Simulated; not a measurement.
A starting guess for ReC:

```
CELL_PARAMETERS angstrom
      2.72907     0.00000     0.00000
     -1.36454     2.36345     0.00000
      0.00000     0.00000     2.66344
ATOMIC_POSITIONS crystal
  Re 0.00000 0.00000 0.00000
  C  0.66667 0.33333 0.50000
```

Problem. What pressure does DFT-PBEsol with PAW potentials find here?

Solution. 83.2 GPa.

Problem. Cell and atoms are relaxed under the start's symmetry. What changes?

Solution. The volume grows by 14.9 % and the energy changes by -294 meV/atom; space group P-6m2. Structure at the end of this first relaxation, on a coarse k-mesh:
```
CELL_PARAMETERS angstrom
      2.85715     0.00000     0.00000
     -1.42857     2.47436     0.00000
      0.00000     0.00000     2.79169
ATOMIC_POSITIONS crystal
  Re 0.00000 0.00000 0.00000
  C  0.66667 0.33333 0.50000
```

A made-up cell: these elements were put on the sites of a structure type; the Crystallography Open Database copy checked does not list it. Whether it is the stable phase at ambient conditions was not checked. Symmetry was held in the PBEsol relaxation; its stability against distortions is not shown here. The run is not spin-polarised. Spin–orbit coupling is left out wherever it is not named.

Potentials: the earlier of the program's two PAW sets. The files were generated under PBE; for other functionals the program regenerates the frozen cores, and for LDA and PBEsol the local potential too.
